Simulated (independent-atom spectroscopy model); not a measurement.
## Electron backscattering and penetration of CsMnF₄

Material: CsMnF₄, density 4.405 g/cm³ (from a DFT-relaxed cell). Monte Carlo simulation with 6000 electron tracks, free-atom Dirac elastic cross sections and the Joy-Luo stopping power; no straggling, secondaries or channelling.

Input settings:

```yaml
task: "sem"
elements: ["Cs", "Mn", "F"]
counts: [1, 1, 4]
density: 4.405   # g/cm^3
beam_energy: [2, 3, 15]   # keV
tilt: 60   # deg
```

Beam tilt 60° from the normal.

| beam (keV) | backscatter coefficient | mean exit energy / beam energy | depth holding 99 % of tracks (nm) | median deposition depth (nm) | radius holding 90 % of exits (nm) |
| --- | --- | --- | --- | --- | --- |
| 2 | 0.45 | 0.71 | 49 | 11 | 33 |
| 3 | 0.46 | 0.73 | 91 | 22 | 59 |
| 15 | 0.50 | 0.78 | 1200 | 310 | 710 |

Run: 0.57 s of CPU time on 1 thread of Intel(R) Xeon(R) Processor @ 2.60GHz (shared host), peak memory 0.87 GiB.
